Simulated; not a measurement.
Consider the following.

ReTe$_{2}$:
Space group R-3m, hexagonal axes (No. 166); a = b = 3.385 Å, c = 20.717 Å, α = β = 90.00°, γ = 120.00°

```csv
atom,site,symmetry,x,y,z
Re,3a,-3m,0.0000,0.0000,0.0000
Te,6c,3m,0.0000,0.0000,0.2422
```
(The calculation used a cell of 3 atoms; values per cell refer to that cell.)

This is the PBE+D3(BJ)-relaxed structure.

### Question
All from the unnamed program at the PBE+D3(BJ) level (PAW), unless another level is named. Predict the electronic character.

### Answer
metallic (no gap).

### Question
What about the formation energy from the elements (no fitted shifts)?

### Answer
28 kJ/mol of atoms.

### Question
Give the density of states at the Fermi level.

### Answer
0.65 states/eV per atom (mean over ±0.08 eV).

A made-up cell: these elements were put on the sites of a structure type; neither database checked (COD, Materials Project) lists it. Its standing as an ambient phase is unchecked. The cell was relaxed with PBE+D3(BJ) under the symmetry of its start; whether a distortion lowers the energy is not shown. The run is not spin-polarised. With an odd number of electrons in the cell and no spin polarisation, the count alone makes it a metal. The references are the lowest solids computed at this level, not always the standard phases. Scalar-relativistic: spin–orbit coupling is off unless named, which matters more the heavier the elements.

Potentials: the later of the program's two PAW sets.
